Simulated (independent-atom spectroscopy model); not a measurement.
Line intensities are computed for a thin foil, without absorption or detector efficiency. Only a fixed set of main lines is modelled (Kα, Kβ; from Sc Lℓ, Lη, Lα, Lβ1-4,6,15, Lγ1-3; from Gd Mα and Mβ, which are rough), and Siegbahn partners within 80 eV are merged at their weighted mean. Lines under 0.5 % are left out. Conditions: 60 keV beam, spectrum up to 40 keV.

**Question.** Which composition gives this spectrum?

```
energy (keV)  relative intensity
       2.010               100.0
       2.121                84.2
       2.136                 4.4
       2.203                45.0
       3.954                0.87
       4.465                22.5
       4.827                 9.9
       4.897                 3.9
       5.157                 3.6
       5.531                 1.6
       5.804                0.89
       8.494                 2.0
       9.628                 4.1
       9.713                35.8
      11.205                 1.7
      11.443                13.5
      11.583                 7.4
      11.610                 2.0
      13.382                 2.7
      13.807                0.54
      31.817                0.50
      32.194                0.92
```

In this model the signal per atom, relative to the largest, is 0.594 for the peak at 2.010, 1.00 for the peak at 2.121, 0.535 for the peak at 4.465.

A. Ba₂P₅Au₃
B. BaP₄Au₂
C. BaPAu
D. Ba₂P₂Au

**Answer.** B. Assignments: 2.010 P Kα1,2, 2.121 Au Mα1,2, 2.136 P Kβ1,3, 2.203 Au Mβ, 3.954 Ba Lℓ, 4.465 Ba Lα1,2, 4.827 Ba Lβ1, 4.897 Ba Lβ3,4, 5.157 Ba Lβ2,15, 5.531 Ba Lγ1, 5.804 Ba Lγ2,3, 8.494 Au Lℓ, 9.628 Au Lα2, 9.713 Au Lα1, 11.205 Au Lβ4, 11.443 Au Lβ1, 11.583 Au Lβ2,15, 11.610 Au Lβ3, 13.382 Au Lγ1, 13.807 Au Lγ3, 31.817 Ba Kα2, 32.194 Ba Kα1. Intensity over signal per atom gives P 100.0/0.594 ≈ 170, Au 84.2/1.00 ≈ 84, Ba 22.5/0.535 ≈ 42, in the ratio 4 : 2 : 1.
